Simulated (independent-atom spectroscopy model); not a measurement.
# X-ray reflectivity of WS₂ / SrTiO₃

Model calculation of the specular X-ray reflectivity by Parratt recursion with Névot-Croce roughness and Henke factors; no beam divergence or background; θ is the grazing angle of incidence, not 2θ. Photon energy 8047.8 eV; layers from the top.

```
 layer  density (g/cm³)  thickness (nm)  roughness of its top (nm)
   WS₂             6.65            2.67                       0.85
SrTiO₃             5.12       substrate                        0.8
```

```
θ (°)  log₁₀ R
  0.1    -0.02
 0.15    -0.03
  0.2    -0.04
 0.25    -0.07
  0.3    -0.14
 0.35    -0.83
  0.4    -1.25
 0.45    -1.54
  0.5    -1.79
 0.55    -2.00
  0.6    -2.19
 0.65    -2.37
  0.7    -2.54
 0.75    -2.70
  0.8    -2.86
 0.85    -3.02
  0.9    -3.18
 0.95    -3.34
    1    -3.50
 1.05    -3.66
  1.1    -3.83
 1.15    -4.00
  1.2    -4.17
 1.25    -4.34
  1.3    -4.52
 1.35    -4.70
  1.4    -4.89
 1.45    -5.07
  1.5    -5.25
 1.55    -5.44
  1.6    -5.62
 1.65    -5.80
  1.7    -5.97
 1.75    -6.13
  1.8    -6.29
 1.85    -6.43
  1.9    -6.58
 1.95    -6.72
    2    -6.85
 2.05    -6.99
```

The reflectivity stays below one half from 0.35° on. Away from its ends the grid shows no minima deeper than 0.02 in log₁₀ R, and log₁₀ R is -7.0 at 2.05°.
